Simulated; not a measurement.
An input:

Input:
```yaml
crystal:
  lattice:
    - [-2.0189724831, 2.0189724831, 4.0641829391]
    - [2.0189724831, -2.0189724831, 4.0641829391]
    - [2.0189724831, 2.0189724831, -4.0641829391]
  atoms:
    - { symbol: Li, position: [0.0, 0.0, 0.0] }
    - { symbol: Ag, position: [0.75, 0.25, 0.5] }
    - { symbol: Ag, position: [0.25, 0.75, 0.5] }
    - { symbol: Ag, position: [0.5, 0.5, 0.0] }
kpoints:
  mp_grid: { grid: [14, 14, 14] }
hamiltonian:
  xc: r2scan
  pseudopotentials: { kind: paw }
scf:
  occupations: { method: gaussian, width: 0.1 }
relax:
  f_tol: 0.01
  max_steps: 60
  cell: { stress_tol: 0.015 }
output: { eigenvalues: true }
```

Q: How many symmetry operations and irreducible k-points will the run report?

A: 16 operations, 244 of 2744 k-points.

Q: With a cutoff of 500 eV, how many plane waves at Γ?

A: 1679.

It took roughly 5 core-minutes on shared server cores.

Space group I4/mmm. The workflow started from a Materials Project entry (that database holds measured and hypothetical structures alike); the Crystallography Open Database copy checked does not list it. With Li and Ag taken as one species the cell has the higher symmetry Fm-3m, so it may be an ordered model of a mixed-site phase. Its standing as an ambient phase is unchecked. The r²SCAN relaxation kept the symmetry of its start; its stability against distortions is not shown here. No spin polarisation was allowed.

Potentials: the later of the program's two PAW sets.

The program is a plane-wave DFT code.
